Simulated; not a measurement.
EuGa2 in space group P6/mmm (No. 191; Eu on 1a, Ga on 2d) under volume change, the unnamed program at the r²SCAN level (PAW), shape and atoms relaxed at each volume.

```json
[
 {"V (Å³/atom)": "21.629", "E − E(relaxed) (meV/atom)": "34.2", "P (GPa)": "5.43"},
 {"V (Å³/atom)": "22.342", "E − E(relaxed) (meV/atom)": "14.5", "P (GPa)": "3.42"},
 {"V (Å³/atom)": "23.055", "E − E(relaxed) (meV/atom)": "3.4", "P (GPa)": "1.59"},
 {"V (Å³/atom)": "23.768", "E − E(relaxed) (meV/atom)": "0.0", "P (GPa)": "0.00"},
 {"V (Å³/atom)": "24.481", "E − E(relaxed) (meV/atom)": "3.1", "P (GPa)": "-1.36"},
 {"V (Å³/atom)": "25.194", "E − E(relaxed) (meV/atom)": "11.8", "P (GPa)": "-2.52"},
 {"V (Å³/atom)": "25.907", "E − E(relaxed) (meV/atom)": "25.3", "P (GPa)": "-3.52"}
]
```

Question: What does a third-order Birch–Murnaghan fit give for V₀, B₀ and B′?

Answer: V₀ = 23.78 Å³/atom, B₀ = 48.4 GPa, B′ = 3.7.

The first step of the workflow began from a Materials Project structure, measured or hypothetical; the Crystallography Open Database files this formula in space group No. 191, but the cells were not matched. Its standing as an ambient phase is unchecked. The r²SCAN relaxation kept the symmetry of its start; its stability against distortions is not shown here. The final state is ferromagnetic, one of 4 collinear orders compared on coarse meshes. It was not the lowest of them: the antiferromagnetic order with q = (1 1 0)/2 came out lower by less than 1 meV/atom, which was treated as a tie, so the magnetic ground state is left open. The 4f shell is in the valence, and the state reached may lie above the lowest one. Other orbital occupations within this spin state were not tried. No Hubbard U is applied. Spin–orbit coupling is left out wherever it is not named.

Potentials: the later of the program's two PAW sets.
